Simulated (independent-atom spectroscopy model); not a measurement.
**X-ray reflectivity of Co / In / LiNbO₃ / Si**

Model calculation of the specular X-ray reflectivity by Parratt recursion with Névot-Croce roughness and Henke factors; no beam divergence or background; θ is the grazing angle of incidence, not 2θ. Photon energy 17479.3 eV; layers from the top.

```tsv
layer	density (g/cm³)	thickness (nm)	roughness of its top (nm)
Co	8.34	43.3	0.15
In	6.29	8.17	0.9
LiNbO₃	4.32	9.52	0.58
Si	2.33	substrate	0.61
```

(θ (°), log₁₀ R): (0.060, -0.01), (0.070, -0.01), (0.080, -0.01), (0.090, -0.02), (0.100, -0.02), (0.110, -0.02), (0.120, -0.03), (0.130, -0.03), (0.140, -0.03), (0.150, -0.04), (0.160, -0.05), (0.170, -0.07), (0.180, -0.11), (0.190, -0.43), (0.200, -0.61), (0.210, -0.95), (0.220, -0.96), (0.230, -1.17), (0.240, -1.47), (0.250, -1.17), (0.260, -1.57), (0.270, -1.78), (0.280, -1.40), (0.290, -1.77), (0.300, -2.10), (0.310, -1.78), (0.320, -1.87), (0.330, -2.13), (0.340, -2.26), (0.350, -2.09), (0.360, -2.07), (0.370, -2.43), (0.380, -2.44), (0.390, -2.25), (0.400, -2.44), (0.410, -2.55), (0.420, -2.50), (0.430, -2.69), (0.440, -2.62), (0.450, -2.50), (0.460, -2.80), (0.470, -2.98), (0.480, -2.62), (0.490, -2.68), (0.500, -3.09), (0.510, -3.00), (0.520, -2.83), (0.530, -2.92), (0.540, -3.07), (0.550, -3.16), (0.560, -3.10), (0.570, -3.00), (0.580, -3.15), (0.590, -3.37), (0.600, -3.18), (0.610, -3.14), (0.620, -3.37), (0.630, -3.37), (0.640, -3.26), (0.650, -3.42)

The reflectivity stays below one half from 0.19° on. Away from its ends the grid shows 12 minima deeper than 0.02 in log₁₀ R, and log₁₀ R is -3.4 at 0.65°. Above the critical angle this step would barely resolve the fastest fringes.
